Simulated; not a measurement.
Sb: stiffness from a series of strains

```xyz
2
Lattice="3.3690 0.0000 0.0000 -1.6845 2.9176 0.0000 0.0000 0.0000 5.3300" Properties=species:S:1:pos:R:3 pbc="T T T"
Sb    0.0000    1.9451    1.3325
Sb    1.6845    0.9725    3.9975
```

Atom numbers follow the list: Sb1, Sb2.

The cell is COD entry 1539203, as deposited and not checked against the literature; nothing was relaxed.

No spin–orbit coupling, which matters for the heavy atoms here.

Computed with DFT, LDA, all-electron LAPW, scalar-relativistic.

Sampling and basis: a Γ-centred 12×12×7 k mesh, Fermi–Dirac smearing of 0.03 eV, basis error target 0.5 meV/atom, no spin polarisation.

The strain is applied along the Cartesian axes of the cell as listed (the other components stay zero). Fractional coordinates are held (clamped ions).

σ is the change of stress from the unstrained cell, whose pressure is -1.34 GPa (positive in compression); in σ tension is positive, so slopes are stress–strain coefficients at that pressure. In a metal the k mesh adds noise.

Only quantities that a quadratic follows smoothly over the whole series are listed; rougher ones are left out.

```
εxx = εyy  σzz (GPa)  σxx (GPa)
  -0.0200      -3.19      -2.71
  -0.0100      -1.40      -1.39
   0.0000       0.00       0.00
   0.0200       1.69       2.77
```

(1) Fit the series and read off the stiffness at zero strain.

(2) One run, at εxx = εyy = 0.0100, is withheld. Predict its row.

## Answers

(1) Least-squares fits y = p0 + p1 x + p2 x² to the rows give σzz (GPa): p1 = 122, p2 = -1900; σxx (GPa): p1 = 137, p2 = 100. So C13 + C23 = 122 GPa and C11 + C12 = 137 GPa, for these axes.

(2) The fits give 1.03, 1.37; the run gave 0.96, 1.43.

Timing: 5 timed runs behind this (inputs of 2 atoms) needed 15 to 25 s of wall time each (median 15 s), on one thread of Arm Neoverse V2. Launch command: `dft run input.yaml --threads 1 --pin off --max-ram 3072MiB --backend cpu --events-out ev --progress --plain --runs-dir out`. The hosts were shared, and the program was a development build.
